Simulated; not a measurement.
A starting guess for Sb₂Se₃:

```yaml
crystal:
  lattice:
    - [4.54004, 0.00000, 0.00000]
    - [-2.27002, 3.93179, 0.00000]
    - [0.00000, 0.00000, 7.07407]
  atoms:
    - { symbol: Sb, position: [0.33333, 0.66667, 0.24670] }
    - { symbol: Sb, position: [0.66667, 0.33333, 0.75330] }
    - { symbol: Se, position: [0.00000, 0.00000, 0.00000] }
    - { symbol: Se, position: [0.33333, 0.66667, 0.64700] }
    - { symbol: Se, position: [0.66667, 0.33333, 0.35300] }
```

What pressure and largest force component does DFT-PBE with PAW potentials find here?

7.2 GPa and 1.01 eV/Å.

Cell and atoms are relaxed under the start's symmetry. What changes?

The volume grows by 19.9 % and the energy changes by -280 meV/atom; space group P-3m1. Structure at the end of this first relaxation, on a coarse k-mesh:
```yaml
crystal:
  lattice:
    - [4.06516, 0.00000, 0.00000]
    - [-2.03258, 3.52053, 0.00000]
    - [0.00000, 0.00000, 10.57481]
  atoms:
    - { symbol: Sb, position: [0.33333, 0.66667, 0.17897] }
    - { symbol: Sb, position: [0.66667, 0.33333, 0.82103] }
    - { symbol: Se, position: [0.00000, 0.00000, 0.00000] }
    - { symbol: Se, position: [0.33333, 0.66667, 0.67389] }
    - { symbol: Se, position: [0.66667, 0.33333, 0.32611] }
```

A made-up cell: these elements were put on the sites of a structure type; neither database checked (COD, Materials Project) lists it. It is not the phase usual at ambient conditions (space group No. 62). The relaxed cell consists of Se–Sb–Se–Sb–Se layers with a van der Waals gap between them. PBE was run without a dispersion correction, which tends to make such gaps, and so c and the volume, too large. Symmetry was held in the PBE relaxation; whether a distortion lowers the energy is not shown. Scalar-relativistic: spin–orbit coupling is off unless named, which matters more the heavier the elements.

Potentials: the later of the program's two PAW sets.
